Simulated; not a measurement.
Ta₂O₅:
```xyz
7
Lattice="3.8386 0.0000 0.0000 0.0000 3.8573 0.0000 -1.9172 0.0000 6.5143" Properties=species:S:1:pos:R:3 pbc="T T T"
Ta     0.9614     0.0000     5.1565
Ta     0.9599     0.0000     1.3578
O      0.9624     1.9286     5.2046
O      0.9590     1.9286     1.3097
O     -0.9575     0.0000     5.6687
O      2.8789     0.0000     0.8455
O      0.9607     0.0000     3.2571
```

Relaxed with r²SCAN. Special points in fractions of this cell's reciprocal vectors: Γ (0.000, 0.000, 0.000); Z (0.000, 0.500, 0.000); D (0.000, 0.500, 0.500); B (0.000, 0.000, 0.500); A (-0.500, 0.000, 0.500); E (-0.500, 0.500, 0.500); C2 (-0.500, 0.500, 0.000); Y2 (-0.500, 0.000, 0.000).

### Question
List the band energies nearest the valence-band maximum at these points for r²SCAN with spin–orbit coupling in a plane-wave PAW code.

### Answer
In eV from the valence-band maximum; about four levels below and three above (degenerate sets whole), none deeper than 8.9 eV; points with the same levels are listed once.

```
k                    below                above
-  -----------------------  -------------------
Γ  -0.64 -0.64 -0.59 -0.59  2.73 2.73 3.04 3.04
Z  -1.69 -1.69 -0.31 -0.31  4.80 4.80 5.93 5.93
D  -1.35 -1.35 -0.32 -0.32  4.63 4.63 5.86 5.86
B  -0.80 -0.80 -0.76 -0.76  2.67 2.67 3.17 3.17
A  -0.94 -0.94 -0.76 -0.76  3.00 3.00 3.65 3.65
E    -0.11 -0.11 0.00 0.00  3.70 3.70 5.50 5.50
```

Space group Cmmm. The workflow started from a Materials Project entry (that database holds measured and hypothetical structures alike); the Crystallography Open Database copy checked does not list it. COD files the formula under space group No. 49. Its standing as an ambient phase is unchecked. The r²SCAN relaxation kept the symmetry of its start; phonons show weakly imaginary modes. No spin polarisation was allowed. Point labels and valley counts follow the cell and symmetry of the run, lower than the named group.

Potentials: the earlier of the program's two PAW sets.
